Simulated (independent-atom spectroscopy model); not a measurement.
**GaMo₃: electron backscattering and penetration**

Material: GaMo₃, density 9.857 g/cm³ (from a cell in the Crystallography Open Database). Monte Carlo simulation with 6000 electron tracks, free-atom Dirac elastic cross sections and the Joy-Luo stopping power; no straggling, secondaries or channelling.

Beam tilt 30° from the normal.

| beam (keV) | backscatter coefficient | mean exit energy / beam energy | depth holding 99 % of tracks (nm) | median deposition depth (nm) | radius holding 90 % of exits (nm) |
| --- | --- | --- | --- | --- | --- |
| 10 | 0.40 | 0.73 | 310 | 87 | 170 |
| 20 | 0.42 | 0.74 | 910 | 260 | 530 |
| 30 | 0.42 | 0.74 | 1800 | 510 | 1100 |

Run: 1.5 s of CPU time on 1 thread of Intel(R) Xeon(R) Processor @ 2.60GHz (shared host), peak memory 0.87 GiB.
